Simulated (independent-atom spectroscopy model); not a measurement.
## Angle-resolved photoemission from 1 nm Zr on SiO₂

Model calculation of the angle-resolved photoelectron peak ratio of a uniform film on a substrate, with effective attenuation lengths from TPP-2M inelastic mean free paths (nominal band gaps) corrected for elastic scattering by the single-scattering albedo, Dirac-Hartree-Slater cross sections, magic-angle geometry in the dipole approximation. Angles are from the surface normal. Film Zr (6.47 g/cm³) on SiO₂ (2.2 g/cm³), photon energy 1486.7 eV, peaks Zr 3p3/2 (film) and O 1s (substrate).

Attenuation lengths: 1.96 nm for the film peak in the film, 1.66 nm for the substrate peak in the film and 2.59 nm in the substrate.

The ratio is R = R∞·[1 − exp(−d/(L_f cos θ))]/exp(−d/(L_s cos θ)), with L_f and L_s the first two lengths and R∞ = 1.291 the ratio of the bulk signals, which holds the third.

| emission angle (°) | film/substrate ratio |
| --- | --- |
| 0 | 0.942 |
| 10 | 0.962 |
| 20 | 1.03 |
| 30 | 1.15 |
| 40 | 1.38 |
| 45 | 1.55 |
| 50 | 1.80 |
| 55 | 2.17 |
